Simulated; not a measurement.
**Relaxing ScSi2**

Level of theory: DFT PBE, scalar-relativistic, plane waves, PAW. Settings: 420 eV cutoff, 12×12×12 k-mesh, Gaussian smearing of 0.10 eV, no spin polarisation.

What was changed: biaxial strain in the a-b plane, c and atoms relaxed: +2.0 %.

Input:

```yaml
crystal:
  lattice:
    - [4.1170952714, 0.0, 0.0]
    - [-2.0585476357, 3.5655090948, 0.0]
    - [0.0, 0.0, 3.5658991223]
  atoms:
    - { symbol: Sc, position: [0.0, 0.0, 0.0] }
    - { symbol: Si, position: [0.3333333333, 0.6666666667, 0.5] }
    - { symbol: Si, position: [0.6666666667, 0.3333333333, 0.5] }
basis:
  ecutwfc: 420
kpoints:
  mp_grid: { grid: [12, 12, 12] }
hamiltonian:
  xc: pbe
scf:
  occupations: { method: gaussian, width: 0.1 }
output:
  forces: true
  stress: true
  eigenvalues: true
relax:
  adjacent_minimum: "off"
  f_tol: 0.008
  max_steps: 40
  cell: { stress_tol: 0.05, fix: [a, b, gamma] }
```

F is the free energy. Steps run on the plane waves of an earlier cell, but the last one, and at times one on the way, on a freshly chosen basis, so a repeated geometry can differ a little in energy. The held parts of the cell keep their stress, so P needn't end at zero.

Steps:

```csv
step,F − F(1) (eV),largest force component (eV/Å),V (Å³/atom),P (GPa)
1,0.0000,0.000,17.449,-3.01
2,-0.0001,0.000,17.396,-2.80
3,-0.0001,0.000,17.416,-2.88
4,-0.0001,0.000,17.416,-2.88
```

Relaxed structure:

```cif
data_structure
_symmetry_space_group_name_H-M 'P 1'
_symmetry_Int_Tables_number 1
_cell_length_a 4.1171
_cell_length_b 4.1171
_cell_length_c 3.5592
_cell_angle_alpha 90.000
_cell_angle_beta 90.000
_cell_angle_gamma 120.000
_cell_volume 52.25
loop_
_atom_site_label
_atom_site_type_symbol
_atom_site_fract_x
_atom_site_fract_y
_atom_site_fract_z
_atom_site_occupancy
Sc1 Sc 0.00000 0.00000 0.00000 1
Si1 Si 0.33333 0.66667 0.50000 1
Si2 Si 0.66667 0.33333 0.50000 1
```

It takes space group P6/mmm (No. 191, hexagonal). The conventional cell has a = 4.117 Å, b = 4.117 Å, c = 3.559 Å, α = 90.00°, β = 90.00°, γ = 120.00°. Around Sc (site symmetry 6/mmm) lie 12 Si at 2.97 Å. Around Si (site symmetry -6m2) lie 3 Si at 2.38 Å.

The run converged. The run took about 18 core-seconds.